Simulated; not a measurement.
Data:

BeS:
```
CELL_PARAMETERS angstrom
      3.29997     0.00000     0.00000
     -1.64999     2.85786     0.00000
      0.00000     0.00000     5.25472
ATOMIC_POSITIONS crystal
  Be 0.00000 0.00000 0.00000
  Be 0.00000 0.00000 0.50000
  S  0.33333 0.66667 0.25000
  S  0.66667 0.33333 0.75000
```

This is the r²SCAN-relaxed structure.

Question: All from r²SCAN (plane waves, PAW), unless another level is named. Give the HSE06 gap on the r²SCAN cell.

Answer: 2.27 eV.

Question: What about the formation energy from the elements (no fitted shifts)?

Answer: -0.65 eV/atom.

Question: Next, the hole effective mass?

Answer: 0.19, 3.6, 3.6 mₑ (principal values).

Question: Predict the smallest direct gap on the standard path.

Answer: 4.04 eV.

Question: What about the weight of the conduction-edge state by species (Voronoi cells)?

Answer: Be 72 %, S 28 %.

Question: Predict the weight of the valence-edge state by species (Voronoi cells).

Answer: S 83 %, Be 17 %.

Space group P6_3/mmc (NiAs type). The start of the workflow was typed in or built on a structure type; neither database checked (COD, Materials Project) lists it. COD files the formula under space group No. 216, so this cell is another polymorph or a model. Its standing as an ambient phase is unchecked. Symmetry was held in the r²SCAN relaxation; whether a distortion lowers the energy is not shown. The references are the lowest solids computed at this level, not always the standard phases.

Potentials: the earlier of the program's two PAW sets. The files were generated under PBE; for other functionals the program regenerates the frozen cores, and for LDA and PBEsol the local potential too.
